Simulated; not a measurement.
CoF2 (nearly rutile, P4_2nm), PBEsol in a plane-wave PAW code. The conduction-band minimum lies at Γ, with 1 equivalent valley. Second derivatives d²E/dk² of the lowest band at one valley (eV·Å²), along Cartesian directions:

```csv
direction,d²E/dk²
[100],1.824
[010],1.824
[001],0.6033
[110],1.824
[101],1.214
[011],1.214
```

**Question.** Find the principal effective masses, the density-of-states mass and the conductivity mass.

**Answer.** Off-diagonal terms follow from H_xy = H[110] − (H_xx + H_yy)/2, and m*/mₑ = 7.620 eV·Å² over each eigenvalue: 4.2, 4.2, 13. One valley's DOS mass (m₁m₂m₃)^(1/3) = 6.0, conductivity mass 3/(Σ 1/mᵢ) = 5.4 mₑ.

**Question.** What effective density of states Nc follows at 300 K for parabolic valleys?

**Answer.** Nc = 2.509e19 × 1 × (6.0)^(3/2) ≈ 3.7e20 cm⁻³.

The workflow started from a Materials Project entry (that database holds measured and hypothetical structures alike); the Crystallography Open Database files this formula in space group No. 136, but the cells were not matched. Whether it is the stable phase at ambient conditions was not checked. The cell lies within 0.08 Å of space group P4_2/mnm (rutile), so the lower symmetry may be a remainder of the relaxation or due to the spin order. The PBEsol relaxation kept the symmetry of its start, as lowered by the spin order; whether a distortion lowers the energy is not shown. The final state is antiferromagnetic with q = (1 1 1)/2 in a doubled cell, not the measured order of rutile CoF2 (corner and centre Co antiparallel in the primitive cell). It was chosen from 5 collinear starts compared on coarse meshes (ties went to the first, and starts can fall back to one state), not a proven ground state. No Hubbard U is applied. Point labels and valley counts follow the cell and symmetry of the run, lower than the named group.

Potentials: the later of the program's two PAW sets.

Edges and masses are those of Kohn–Sham bands, whose gap is no quasiparticle gap: it is only 0.26 eV here, while real CoF2 is a wide-gap insulator, so the masses and Nc describe this PBEsol state and not the measured material.
